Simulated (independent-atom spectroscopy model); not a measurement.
**X-ray fluorescence of Li₅PS₄Cl₂**

Material: Li₅PS₄Cl₂, density 1.929 g/cm³ (from a DFT-relaxed cell). Calculated with the Sherman equation for a thick sample under monochromatic light: primary fluorescence only, ideal detector. Only a fixed set of main lines is modelled (Kα, Kβ; from Sc Lℓ, Lη, Lα, Lβ1-4,6,15, Lγ1-3; from Gd Mα and Mβ, which are rough), and Siegbahn partners within 80 eV are merged at their weighted mean. Lines under 1 keV or 0.3 % are left out.

Input settings:

```yaml
task: "xrf"
elements: ["Li", "P", "S", "Cl"]
counts: [5, 1, 4, 2]
density: 1.929   # g/cm^3
photon_energy: 17.479   # keV
incidence_angle: 30   # deg
take_off_angle: 60   # deg
```

Conditions: 17.479 keV photons, incidence 30°, take-off 60° from the surface.

```
energy (keV)  assignment  relative intensity  depth (μm)
       2.010     P Kα1,2                20.6          13
       2.136     P Kβ1,3                 1.1          15
       2.307     S Kα1,2               100.0         9.5
       2.464     S Kβ1,3                 7.2          11
       2.622    Cl Kα1,2                32.0         3.9
       2.816    Cl Kβ1,3                 3.0         4.6
```

The depth is the 1/e sampling depth of each line in this geometry.

No peak is listed for Li: its lines are not excited, lie outside the range or fall under the cut.
